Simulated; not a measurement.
The relaxed structure here is a generated cell of Al: the first start was made by placing the elements on the sites of a structure type, and the end was not matched to a known phase here, so it may be hypothetical. Known forms of Al include space group No. 225.

The end point of a relaxation of Al. Space group P4₃2₁2 (No. 96). Calculation: r2SCAN (plane waves to 500 eV, PAW, scalar-relativistic).

Space group P4₃2₁2 (No. 96); a = 5.066 Å, b = 5.066 Å, c = 8.148 Å, α = 90.00°, β = 90.00°, γ = 90.00°

```json
[
 {"atom": "Al", "site": "4a", "symmetry": "..2", "x": "0.1405", "y": "0.1405", "z": "0.0000"},
 {"atom": "Al", "site": "8b", "symmetry": "1", "x": "0.1352", "y": "0.2582", "z": "0.3382"}
]
```

* **Volume per atom**: 17.43 Å³
* **Band gap**: no gap (metallic)
* **Density of states at the Fermi level**: about 0.37 states/eV/atom (0.05 eV Fermi–Dirac broadening, 8×8×5 k-mesh)
* **Shortest distances**: Al–Al 2.66 Å
* **k-mesh**: 8×8×5

Band energies at high-symmetry points (eV from the Fermi level; labels of this space group; no spin-orbit coupling), from −5 eV up to 1.4 eV:

```tsv
point	energies
Γ	-4.91 -3.58 -3.58 -3.50 -3.43 -2.96 -2.94 -2.49 -2.49 -2.30 -2.09 0.29 0.29 0.33 0.62
X	-4.17 -4.17 -3.72 -3.72 -2.42 -2.42 -1.89 -1.89 -1.56 -1.56 -1.23 -1.23 -0.70 -0.70 -0.37 -0.37
M	0.23 0.23 0.38 0.38 0.59 0.59 0.99 0.99
Z	-4.65 -4.65 -4.12 -4.12 -1.25 -1.25 -0.65 -0.65 0.02 0.02 0.09 0.09 0.87 0.87 0.88 0.88 1.28 1.28
R	-4.71 -4.71 -3.70 -3.70 -3.40 -3.40 -3.09 -3.09 -3.04 -3.04 0.57 0.57 0.57 0.57 1.24 1.24
A	-3.59 -3.59 -3.59 -3.59 -2.86 -2.86 -2.86 -2.86
```

No spin polarisation in the result.

The run could not lose the symmetry of its start, so the end can be a saddle point.
